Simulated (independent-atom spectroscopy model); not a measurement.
Calculated: angle-resolved photoelectron peak ratio of a uniform film on a substrate, with effective attenuation lengths from TPP-2M inelastic mean free paths (nominal band gaps) corrected for elastic scattering by the single-scattering albedo, Dirac-Hartree-Slater cross sections, magic-angle geometry in the dipole approximation. Angles are from the surface normal. Film Rh (11.25 g/cm³) on Si (2.33 g/cm³), photon energy 5414.7 eV, peaks Rh 2p3/2 (film) and Si 1s (substrate).

Attenuation lengths: 2.37 nm for the film peak in the film, 3.36 nm for the substrate peak in the film and 6.42 nm in the substrate.

Task: The model is R = R∞·[1 − exp(−d/(L_f cos θ))]/exp(−d/(L_s cos θ)), with L_f and L_s the lengths of the film and substrate peaks in the film, and R∞ = 2.117 the ratio of the two bulk signals. How thick is the film?

```
emission angle (°)  film/substrate ratio
                 0                  32.9
                10                  34.4
                20                  39.5
                30                  51.0
                40                  77.7
                45                   105
                50                   156
                55                   262
```

Result: d = 9.3 nm. At normal emission 1 − exp(−d/L_f) = 0.980 and exp(−d/L_s) = 0.0630, which gives R ≈ 32.9.
